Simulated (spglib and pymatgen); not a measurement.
Simulated powder pattern, Co Kα, λ = 1.79026 Å (kinematic, ideal powder, no thermal factors, no anomalous dispersion; the 14 strongest lines at most, above 1 %, up to 2θ = 90°):

| 2θ (°) | I/Imax (%) |
|---|---|
| 29.05 | 36 |
| 33.67 | 100 |
| 48.36 | 75 |
| 57.41 | 19 |
| 60.21 | 27 |
| 70.79 | 13 |
| 78.28 | 8.2 |
| 80.72 | 37 |

Pick the candidate that matches the pattern.
(A) PbS, Cmcm (No. 63), a = 4.1599 Å, b = 11.9826 Å, c = 4.2793 Å, α = β = γ = 90.00°
(B) CdSe, F-43m (No. 216), a = b = c = 6.1405 Å, α = β = γ = 90.00°
(C) PtSe2, P-3m1 (No. 164), a = b = 3.7173 Å, c = 5.8201 Å, α = β = 90.00°, γ = 120.00°
(D) PbSe, Fm-3m (No. 225), a = b = c = 6.1817 Å, α = β = γ = 90.00°

D, PbSe, Fm-3m (No. 225), a = b = c = 6.1817 Å, α = β = γ = 90.00°

Other candidates: PtSe2, DFT-relaxed, Materials Project mp-1115; PbS, DFT-relaxed, Materials Project mp-1018115; CdSe, DFT-relaxed, Materials Project mp-2691.

Coordinates from mp-2201 of the Materials Project (computed, not measured). Worked out with spglib and pymatgen to 0.01 Å.
